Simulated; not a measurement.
**Is this YNb3N stable against decomposition?**

Computed with DFT PBE, scalar-relativistic, plane waves, PAW. Settings: cutoff 420 eV, Γ-centred meshes spaced at most about 0.3 Å⁻¹, and about 0.25 Å⁻¹ or finer for metals (2π included), Gaussian smearing. No spin polarisation.

The zero of energy is the elements' standard structures at the same level (N₂ as a molecule); no fitted shifts are applied.

These are static total energies at zero pressure. A magnetic state wasn't ruled out in cells without spin, among them YNb3N Pm-3m.

The competitors are the elements and 5 reference phases of this chemical system (from databases or known types: Nb2N, Nb4N5, Nb5N6, NbN, YN), relaxed at the same level; other known phases may be missing.

The candidate was reached from: Nd3InN type (Pm-3m).

```cif
data_structure
_symmetry_space_group_name_H-M 'Pm-3m'
_symmetry_Int_Tables_number 221
_cell_length_a 4.4116
_cell_length_b 4.4116
_cell_length_c 4.4116
_cell_angle_alpha 90.000
_cell_angle_beta 90.000
_cell_angle_gamma 90.000
_cell_volume 85.86
loop_
_atom_site_label
_atom_site_type_symbol
_atom_site_symmetry_multiplicity
_atom_site_Wyckoff_symbol
_atom_site_fract_x
_atom_site_fract_y
_atom_site_fract_z
_atom_site_occupancy
Y1 Y 1 a 0.00000 0.00000 0.00000 1
Nb1 Nb 3 c 0.50000 0.50000 0.00000 1
N1 N 1 b 0.50000 0.50000 0.50000 1
```

The lowest competing mixture at this composition:

| phase | space group | source | share of atoms | ΔE_f (eV/atom) |
| --- | --- | --- | --- | --- |
| Nb | - | element | 0.6000 | 0.000 |
| YN | Fm-3m (No. 225) | textbook type | 0.4000 | -1.699 |

Problem. What are the hull's energy here, the candidate's formation energy and its margin?

Solution. The hull lies at -0.680 eV/atom, the weighted sum of the last column. The candidate has -0.301 eV/atom, which is 0.38 eV/atom above it. The candidate matches no cell in the subsets of the Crystallography Open Database and the Materials Project at hand. A phase this far over the hull is unlikely to be made. It has the antiperovskite type.
